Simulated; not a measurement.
Relaxed-ion elastic tensor of K$_{2}$Sn$_{2}$O$_{3}$ in space group I2_13 (No. 199; K on 8a, Sn on 8a, O on 12b) in GPa (Voigt order), plane-wave PAW PBEsol; density 4.21 g/cm³, 20.51 Å³ per atom.

```
43.3  16.1  16.1   0.0   0.0   0.0
16.1  43.3  16.1   0.0   0.0   0.0
16.1  16.1  43.3   0.0   0.0   0.0
 0.0   0.0   0.0  19.7   0.0   0.0
 0.0   0.0   0.0   0.0  19.7   0.0
 0.0   0.0   0.0   0.0   0.0  19.7
```

Problem. Is the crystal mechanically stable?

Solution. Yes: the smallest eigenvalue of C is 19.7 GPa.

Problem. Work out the Voigt, Reuss and Hill averages.

Solution. K_V = 25.1, K_R = 25.1, K_H = 25.1; G_V = 17.2, G_R = 16.7, G_H = 17.0 GPa.

Problem. Give Young's modulus, Poisson's ratio, Pugh's ratio and the universal anisotropy index.

Solution. E = 9KG/(3K + G) = 41.6 GPa; ν = 0.22; K/G = 1.48 (brittle by the Pugh limit of 1.75); A_U = 5G_V/G_R + K_V/K_R − 6 = 0.17.

Problem. Estimate the sound speeds and the Debye temperature.

Solution. v_l = √((K + 4G/3)/ρ) = 3370 m/s, v_t = √(G/ρ) = 2010 m/s, mean 2220 m/s; Θ = (h/k)(3n/4πV)^(1/3) v_m = 242 K.

Problem. Give the Zener ratio and Young's modulus along [100], [110] and [111].

Solution. A = 2C44/(C11 − C12) = 1.45; 1/E = S11 − 2(S11 − S12 − S44/2)Γ with Γ = 0, 1/4, 1/3 gives 34.5, 43.0, 46.8 GPa.

Problem. Solve the Christoffel equation for the three sound speeds along [100], [110], [111].

Solution. Eigenvalues of C_ijkl n_j n_l equal ρv² (piezoelectric stiffening left out). In km/s, slowest first: [100] 2.16, 2.16, 3.21; [110] 1.80, 2.16, 3.43; [111] 1.93, 1.93, 3.50.

The first step of the workflow began from a Materials Project structure, measured or hypothetical; the Crystallography Open Database copy checked does not list it. COD files the formula under space group No. 166. Its standing as an ambient phase is unchecked. The cell was relaxed with PBEsol under the symmetry of its start; whether a distortion lowers the energy is not shown. Spin–orbit coupling is left out wherever it is not named.

Potentials: the later of the program's two PAW sets.
